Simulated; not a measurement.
The relaxed structure here is a generated cell of SnO: the first start was made by placing the elements on the sites of a structure type, and the end was not matched to a known phase here, so it may be hypothetical. Known forms of SnO include space group No. 129.

One stationary structure of SnO. Calculation: r2SCAN (plane waves to 500 eV, PAW, scalar-relativistic).

```cif
data_O4Sn4
_chemical_formula_sum 'Sn4 O4'
_space_group_name_H-M_alt 'P 1'
_space_group_IT_number 1
_cell_length_a 6.01505
_cell_length_b 5.89250
_cell_length_c 3.51948
_cell_angle_alpha 90.000
_cell_angle_beta 90.000
_cell_angle_gamma 90.000
loop_
_space_group_symop_operation_xyz
  'x, y, z'
loop_
_atom_site_label
_atom_site_type_symbol
_atom_site_fract_x
_atom_site_fract_y
_atom_site_fract_z
_atom_site_occupancy
Sn1 Sn 0.00000 0.00000 0.50000 1
Sn2 Sn 0.50000 0.00000 0.50000 1
Sn3 Sn 0.75000 0.50000 0.20923 1
Sn4 Sn 0.25000 0.50000 0.79077 1
O1 O 0.00000 0.25197 0.00000 1
O2 O 0.50000 0.25197 0.00000 1
O3 O 0.00000 0.74803 0.00000 1
O4 O 0.50000 0.74803 0.00000 1
```

### Question
Find the space group and the Wyckoff positions (tolerance 0.01 Å).

### Answer
Space group Pmma (No. 51); a = 6.0151 Å, b = 5.8925 Å, c = 3.5195 Å, α = β = γ = 90.00°

| atom | site | symmetry | x | y | z |
|---|---|---|---|---|---|
| Sn | 2c | .2/m. | 0.0000 | 0.0000 | 0.5000 |
| Sn | 2f | mm2 | 0.7500 | 0.5000 | 0.2092 |
| O | 4g | .2. | 0.0000 | 0.2520 | 0.0000 |

### Question
Give the shortest distances between elements (the closest pairs, up to four, under 3.6 Å).

### Answer
O–Sn 2.22 Å; O–O 2.92 Å; Sn–Sn 3.01 Å.

Volume per atom: 15.59 Å³
Density: 7.17 g/cm³
Band gap: zero (metallic)
Density of states at the Fermi level: about 0.069 states/eV/atom (0.05 eV Fermi–Dirac broadening, 8×8×13 k-mesh)

No spin polarisation in the result.

The run could not lose the symmetry of its start: the end is stationary, and may be a saddle point rather than a minimum.

It was reached from a disturbed copy of a P4₂/mmc (No. 131) cell, against which it lies -0.05 eV/atom.
